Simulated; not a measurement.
**Fe₂OSTe as a free-standing sheet: computed properties**

Fe2OSTe:
```yaml
crystal:
  lattice:
    - [3.80724, 0.00000, 0.00000]
    - [0.00000, 3.80724, 0.00000]
    - [0.00000, 0.00000, 33.00000]
  atoms:
    - { symbol: O, position: [0.00000, 0.00000, 0.48954] }
    - { symbol: Fe, position: [0.50000, 0.00000, 0.49281] }
    - { symbol: Fe, position: [0.00000, 0.50000, 0.49281] }
    - { symbol: Te, position: [0.50000, 0.50000, 0.55046] }
    - { symbol: S, position: [0.50000, 0.50000, 0.44954] }
```
The run is spin-polarised; directions of the spins, atom by atom: 0 ↑ ↑ 0 0.
The layer is periodic in x and y and isolated along z.

Method: PBE (plane waves, PAW). Lattice and atoms are relaxed at this level; other levels are named.

Structure:

```yaml
In-plane lattice: a = 3.807 Å
distance_between_the_outermost_nuclei: 3.33 Å
```

Electronic structure:

```yaml
electronic_character: metallic
work_function: 4.36 from the upper, 5.41 eV from the lower vacuum level
step_of_the_vacuum_level_across_the_layer: 1.04 eV
```

Magnetism:

```yaml
magnetic_order: ferromagnetic
net_moment: 0.86 μB per atom
```

Space group P4mm (V2Se2O-type). The layer was typed in or built on a layer type; whether it exists free-standing was not checked. The PBE relaxation kept the symmetry of its start; its stability against distortions is not shown here. The final state is ferromagnetic, chosen from 3 collinear starts compared on coarse meshes (ties went to the first, and starts can fall back to one state), not a proven ground state. No Hubbard U is applied. The compound may be a true metal, but semilocal functionals without U, or a wrong spin order, can also close a gap. Scalar-relativistic: spin–orbit coupling is off unless named, which matters more the heavier the elements.

Potentials: the later of the program's two PAW sets.
